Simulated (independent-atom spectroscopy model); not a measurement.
## SmAl₈Cr₄: ion backscattering

Material: SmAl₈Cr₄, density 4.637 g/cm³ (from a DFT-relaxed cell). Calculated for a thin film: kinematic factor at the mean atomic weight, Rutherford cross section in the laboratory frame with L'Ecuyer screening, area = atoms × cross section. Energy loss, isotope splitting and nuclear resonances are left out, resolution is ideal, and atoms about as light as the ion give no peak.

Conditions: 2 MeV ⁴He ions, scattering angle 165°.

```tsv
energy (keV)	assignment	relative intensity	kinematic factor	cross section (b/sr)
1111	Al	34.1	0.5556	0.217
1477	Cr	59.9	0.7384	0.761
1801	Sm	100.0	0.9006	5.09
```

Question: How do the shares of the listed intensity compare with the atomic fractions?

Answer: Sm: 51.6 % of the intensity, 7.7 % of the atoms; Cr: 30.9 % of the intensity, 30.8 % of the atoms; Al: 17.6 % of the intensity, 61.5 % of the atoms. The Rutherford cross section grows roughly as Z².
